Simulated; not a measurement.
Mg$_{2}$Sn (antifluorite type, space group Fm-3m)

```
CELL_PARAMETERS angstrom
      0.00000     3.37302     3.37302
      3.37302     0.00000     3.37302
      3.37302     3.37302     0.00000
ATOMIC_POSITIONS crystal
  Sn 0.00000 0.00000 0.00000
  Mg 0.25000 0.25000 0.25000
  Mg 0.75000 0.75000 0.75000
```

In each cell atom 1 (Sn, nearest neighbour Mg at 2.921 Å; its periodic images, 4.8 Å or more away, move with it) moves by s·(1.000, 0.000, 0.000) (along Cartesian x), the rest being held.

Level of theory: PBEsol (plane waves to 420 eV, PAW, scalar-relativistic). k mesh 10×10×10 (Γ-centred), Fermi-Dirac smearing 0.05 eV. E stands for the smeared free energy. Stress and pressure are positive under compression. With partly filled bands, energies and forces of such displacements shift with the k mesh and the smearing. At this level the bands of Mg2Sn touch or barely overlap; measurements give the solid a gap. Mg2Sn was relaxed with its symmetry unable to fall. ΔE is measured from the undisplaced structure.

Task: Predict the ΔE (meV/cell) and P (GPa) at s (Å) = -0.704, -0.528, -0.352, -0.176, 0.352, 0.528, 0.704, 0.880.

Result: 
```tsv
s (Å)	ΔE (meV/cell)	P (GPa)
-0.704	1046	6.1
-0.528	613	3.7
-0.352	280	1.7
-0.176	71	0.4
0.352	280	1.7
0.528	613	3.7
0.704	1046	6.1
0.880	1541	8.8
```

(For displaced atoms, the force is minus the slope of the energy, and its curvature is a force constant, which sets phonon frequencies.)
